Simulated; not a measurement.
CaO (CsCl type, Pm-3m), the unnamed program at the PBEsol level (PAW): ε∞ = 4.58, cell volume 24.09 Å³. Infrared-active transverse modes:

| ω_TO (cm⁻¹) | oscillator strength S_xx (e²/amu) |
|---|---|
| 135.4 | 0.5708 |

**Question.** Compute the static dielectric constant.

**Answer.** Each mode adds (4.921e7/V) S/ω²: 63.60. So ε0 = 68.2.

**Question.** What LO frequency does the Lyddane–Sachs–Teller relation give?

**Answer.** ω_LO = ω_TO √(ε0/ε∞) = 522 cm⁻¹.

This is a known high-pressure phase of the composition, computed here at zero pressure and temperature. Symmetry was held in the PBEsol relaxation. At this level the phase is dynamically unstable (imaginary phonons).

Potentials: the earlier of the program's two PAW sets. The files were generated under PBE; for other functionals the program regenerates the frozen cores, and for LDA and PBEsol the local potential too.
